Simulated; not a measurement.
**AcSb (CsCl-type structure)**

The computed numbers are results of PBE, scalar-relativistic (no spin polarisation) in a plane-wave PAW code at 600 eV, Γ-centred 8×8×8 mesh, 0.05 eV Gaussian smearing. The datasets are the program's generated set soft_2.

```
Ac Sb
1.0
     4.09677    0.00000    0.00000
     0.00000    4.09677    0.00000
     0.00000    0.00000    4.09677
Ac Sb
1 1
Direct
  0.00000 0.00000 0.00000
  0.50000 0.50000 0.50000
```

The cell came from substitution into a structure type; whether the compound takes it is for experiment to say.

The cell has space group Pm-3m (read at 0.01 Å). In it the stress is -0.01, -0.01, -0.01, 0.00, 0.00, 0.00 GPa and the largest force component 0.000 eV/Å. Each change below starts from this cell, without further relaxation. Stress is in GPa, positive in compression, in the order xx, yy, zz, yz, xz, xy; energies are counted from the cell above and are free energies with the smearing's entropy, which match forces and stress in a metal.

What happens when atom 1 (Ac) is moved by 0.12 Å along x?

The energy changes by 9.0 meV per cell, and the force on it along the shift is -0.168 eV/Å (−F/u = 1.40 eV/Å²). Stress: -0.19, 0.36, 0.36, 0.00, 0.00, 0.00.
| atom | Fx (eV/Å) | Fy | Fz |
| --- | --- | --- | --- |
| Ac1 | -0.168 | 0.000 | 0.000 |
| Sb2 | 0.168 | 0.000 | 0.000 |
In a harmonic crystal the energy would rise by −½F·u = ½ × 1.40 × 0.12² eV = 10.1 meV, close to the run's value; the rest is anharmonic or numerical.

One atom was moved along a Cartesian axis, and these forces appeared. Which atom, and about how far?
```tsv
atom	Fx (eV/Å)	Fy	Fz
Ac1	0.000	0.295	0.000
Sb2	0.000	-0.295	0.000
```

Atom 2 (Sb) is moved by 0.20 Å along y; the energy changes by 27.8 meV per cell. Moving the other atom the opposite way is the same thing.

A single strain component, atoms carried along, gave the stress -0.42, -0.66, -0.42, 0.00, 0.00, 0.00. Which component, and about how large?

An engineering strain of 1 % in yy; the energy changes by 1.4 meV per cell.

What stress follows from an engineering strain of 1 % in xx, atoms carried along?

-0.66, -0.42, -0.42, 0.00, 0.00, 0.00 GPa; the energy changes by 1.4 meV per cell.
The change of the stress over the strain gives a clamped-atom stiffness of about 65 GPa for this component, a secant value that lies under the elastic constant in tension and over it in compression, by several per cent for each per cent of strain.
In a harmonic crystal the energy would rise by V(½Cε² − σ₀ε), with σ₀ the stress of the unstrained cell, = 1.4 meV, which matches.

All atoms and the cell are disturbed at random:
```
CELL_PARAMETERS angstrom
4.06020 0.00951 0.00479
0.00951 4.05431 0.01944
0.00479 0.01944 4.09386
ATOMIC_POSITIONS crystal
Ac 0.00393 0.00393 0.00402
Sb 0.49607 0.49607 0.49598
```
Give the energy change, the stress and the forces.

6.5 meV per cell; stress 1.11, 1.15, 1.03, 0.07, 0.04, 0.06 GPa.
```tsv
atom	Fx (eV/Å)	Fy	Fz
Ac1	-0.037	-0.032	-0.059
Sb2	0.037	0.032	0.059
```

All atoms and the cell are disturbed at random:
```
CELL_PARAMETERS angstrom
4.09561 -0.03773 0.00182
-0.03773 4.04203 0.01876
0.00182 0.01876 4.11072
ATOMIC_POSITIONS crystal
Ac 0.00799 0.00453 0.00665
Sb 0.49201 0.49547 0.49335
```
Give the energy change, the stress and the forces.

7.5 meV per cell; stress 0.41, 1.08, 0.52, 0.11, 0.05, -0.14 GPa.
| atom | Fx (eV/Å) | Fy | Fz |
| --- | --- | --- | --- |
| Ac1 | -0.094 | -0.041 | -0.086 |
| Sb2 | 0.094 | 0.041 | 0.086 |

No spin–orbit coupling, a notable omission for heavy elements.

Time and hardware: 7 timed runs behind this (PBE single point; inputs of 2 atoms) took 6.3 to 38 s of wall time each (median 13 s), on 2 threads of Arm Neoverse V2. Launch command: `dft run input.yaml --threads 2 --pin off --max-ram 3072MiB --backend cpu --events-out ev --progress --plain --runs-dir out`. The hosts were shared, so the times are rough. The program was a development build.
